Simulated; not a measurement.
## Profile along the Cd–Te line in CdTe (rock salt)

CdTe (rock salt), conventional cell a = b = c = 6.022 Å, α = β = γ = 90.00°. The calculation uses the primitive cell of 2 atoms, to which meshes and values per cell refer.

Fields along a shortest Cd–Te line of a {110} plane (3.01 Å), from Cd to Te, interpolated on the slice's grid (step about 0.2 Å). The numbers are results of PBE-D3(BJ) (plane waves to 420 eV, PAW, scalar-relativistic), not measurements. k mesh 13×13×13. Inside the PAW spheres the values are not all-electron values, and peaks at nuclei hang on which shells count as valence. CdTe was relaxed with its symmetry unable to fall. Spin-orbit coupling is left out, though Te is heavy. The relaxation of CdTe began in Pnma and ended in this group. This is one of several known forms of CdTe; the measured ambient cells at hand have space group No. 216.

```
distance from Cd (Å)  valence electron density (e/Å³)  electron localisation function
--------------------  -------------------------------  ------------------------------
0.00                                            26.58                               x
0.15                                            24.15                               x
0.30                                            18.16                               x
0.45                                            11.29                               x
0.60                                             5.79                            0.51
0.75                                             2.46                            0.40
0.90                                             1.00                            0.29
1.05                                             0.47                            0.19
1.20                                             0.29                            0.17
1.35                                             0.23                            0.24
1.50                                             0.24                            0.42
1.66                                             0.30                            0.60
1.81                                             0.40                            0.64
1.96                                             0.55                            0.58
2.11                                             0.78                            0.52
2.26                                             1.60                            0.40
2.41                                             3.87                            0.25
2.56                                             7.81                               x
2.71                                            12.43                               x
2.86                                            16.11                               x
3.01                                            17.55                               x
```

x: too close to a nucleus for the ELF to mean much.

Density on the Cd–Te line (3.01 Å) at its density minimum, 1.4 Å from Cd: 0.23 e/Å³. ELF at that point: 0.3. ELF maximum in the middle third of the Cd–Te line: 0.64, 1.8 Å from Cd.
